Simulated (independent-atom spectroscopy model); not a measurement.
**X-ray reflectivity of ZrO₂ / SiC**

Model calculation of the specular X-ray reflectivity by Parratt recursion with Névot-Croce roughness and Henke factors; no beam divergence or background; θ is the grazing angle of incidence, not 2θ. Photon energy 8047.8 eV; layers from the top.

| layer | density (g/cm³) | thickness (nm) | roughness of its top (nm) |
| --- | --- | --- | --- |
| ZrO₂ | 5.43 | 1.72 | 0.57 |
| SiC | 3.21 | substrate | 0.57 |

```csv
θ (°),log₁₀ R
0.1,-0.01
0.15,-0.02
0.2,-0.03
0.25,-0.06
0.3,-0.89
0.35,-1.30
0.4,-1.58
0.45,-1.80
0.5,-1.99
0.55,-2.15
0.6,-2.29
0.65,-2.43
0.7,-2.55
0.75,-2.67
0.8,-2.78
0.85,-2.88
0.9,-2.99
0.95,-3.09
1,-3.20
1.05,-3.30
1.1,-3.40
1.15,-3.50
1.2,-3.60
1.25,-3.70
1.3,-3.81
1.35,-3.91
1.4,-4.02
1.45,-4.13
1.5,-4.24
1.55,-4.35
1.6,-4.46
1.65,-4.58
1.7,-4.70
1.75,-4.82
1.8,-4.94
1.85,-5.07
1.9,-5.20
1.95,-5.33
2,-5.46
2.05,-5.60
2.1,-5.74
2.15,-5.88
2.2,-6.03
2.25,-6.17
2.3,-6.32
2.35,-6.46
2.4,-6.60
2.45,-6.74
2.5,-6.87
2.55,-7.00
2.6,-7.11
2.65,-7.22
2.7,-7.31
2.75,-7.40
2.8,-7.48
2.85,-7.55
2.9,-7.63
2.95,-7.70
3,-7.77
3.05,-7.84
```

The reflectivity stays below one half from 0.3° on. Away from its ends the grid shows no minima deeper than 0.02 in log₁₀ R, and log₁₀ R is -7.8 at 3.05°.
